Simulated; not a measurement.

Input and command of a plane-wave DFT calculation:

```yaml
crystal:
  lattice:
    - [5.18900011, 0.0, 0.0]
    - [-2.59450005, 4.49380591, 0.0]
    - [0.0, 0.0, 8.52600002]
  atoms:
    - { symbol: Zr, position: [0.33333333, 0.66666667, 0.056] }
    - { symbol: Zr, position: [0.66666667, 0.33333333, 0.556] }
    - { symbol: Zr, position: [0.33333333, 0.66666667, 0.444] }
    - { symbol: Zr, position: [0.66666667, 0.33333333, 0.944] }
    - { symbol: Os, position: [0.83299999, 0.66599998, 0.25] }
    - { symbol: Os, position: [0.16700001, 0.83299999, 0.75] }
    - { symbol: Os, position: [0.33400002, 0.16700001, 0.25] }
    - { symbol: Os, position: [0.16700001, 0.33400002, 0.75] }
    - { symbol: Os, position: [0.83299999, 0.16700001, 0.25] }
    - { symbol: Os, position: [0.66599998, 0.83299999, 0.75] }
    - { symbol: Os, position: [0.0, 0.0, 0.0] }
    - { symbol: Os, position: [0.0, 0.0, 0.5] }
basis:
  ecutwfc: 420
kpoints:
  mp_grid: { grid: [6, 6, 2] }
hamiltonian:
  xc: pbe
scf:
  occupations: { method: gaussian, width: 0.1 }
  lower_state_search: "off"
output:
  forces: true
  stress: true
  eigenvalues: true
relax:
  adjacent_minimum: "off"
  f_tol: 0.04
  max_steps: 70
  cell: { stress_tol: 0.4 }
```

```bash
dft run input.yaml --threads 1 --pin off --max-ram 2560MiB --backend cpu --events-out ev --progress --plain --runs-dir out
```

Processor: Intel(R) Xeon(R) Processor @ 2.70GHz, 1 thread, on a host shared with other jobs.

Q: Estimate time, memory and problem size.

A: About 100 s, peak memory 0.65 GiB. It solves 106 bands at 14 k points (after reduction by symmetry) with about 3995 plane waves (on the last cell), in 37 SCF iterations over 6 ionic steps.
